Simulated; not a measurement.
TbSb:
```xyz
2
Lattice="0.0000 3.1195 3.1195 3.1195 0.0000 3.1195 3.1195 3.1195 0.0000" Properties=species:S:1:pos:R:3 pbc="T T T"
Tb     3.1195     3.1195     3.1195
Sb     0.0000     0.0000     0.0000
```
The run started spin-polarised and ended ferromagnetic.

Relaxed with r²SCAN. Special points in fractions of this cell's reciprocal vectors: Γ (0.000, 0.000, 0.000); X (0.500, 0.000, 0.500); U (0.625, 0.250, 0.625); K (0.375, 0.375, 0.750); L (0.500, 0.500, 0.500); W (0.500, 0.250, 0.750).

**Question.** List the band energies nearest the Fermi level at these points for plane-wave PAW r²SCAN.

**Answer.** In eV from the Fermi level; about four levels below and three above (degenerate sets whole), none deeper than 8.9 eV; points with the same levels are listed once.

```csv
k,below,above
Γ ↑,-5.72 -5.72 -5.72 -4.49,0.66 0.66 0.66
X ↑,-3.03 -0.83 -0.83 -0.45,2.37 2.90 3.85 3.85
U ↑,-4.46 -2.87 -2.81 -1.59,1.10 3.37 3.52
L ↑,-4.49 -4.47 -2.14 -2.14,3.07 3.07 3.36
W ↑,-4.46 -2.54 -2.54 -2.53,2.48 2.48 2.69
Γ ↓,-1.06 -0.47 -0.47 -0.47,1.40 1.40 1.40
X ↓,-1.03 -1.03 -0.99 -0.07,0.30 0.49 0.49
U ↓,-2.71 -2.61 -1.49 -1.00,0.28 0.29 0.36
L ↓,-4.29 -1.90 -1.90 -1.01,0.29 0.31 0.31
W ↓,-2.39 -2.36 -2.36 -0.99,0.28 0.28 0.33
```

Space group Fm-3m (rock salt). The workflow started from a Materials Project entry (that database holds measured and hypothetical structures alike); the Crystallography Open Database files this formula in space group No. 225, but the cells were not matched. Its standing as an ambient phase is unchecked. Symmetry was held in the r²SCAN relaxation; its stability against distortions is not shown here. The final state is ferromagnetic, the only order run, not a proven ground state. The cell computed holds one magnetic atom, so no antiferromagnetic order was within reach. The 4f shell is in the valence, and the state reached may lie above the lowest one. Other orbital occupations within this spin state were not tried. No Hubbard U is applied. Point labels and valley counts follow the cell and symmetry of the run, lower than the named group. Spin–orbit coupling is left out wherever it is not named.

Potentials: the later of the program's two PAW sets.
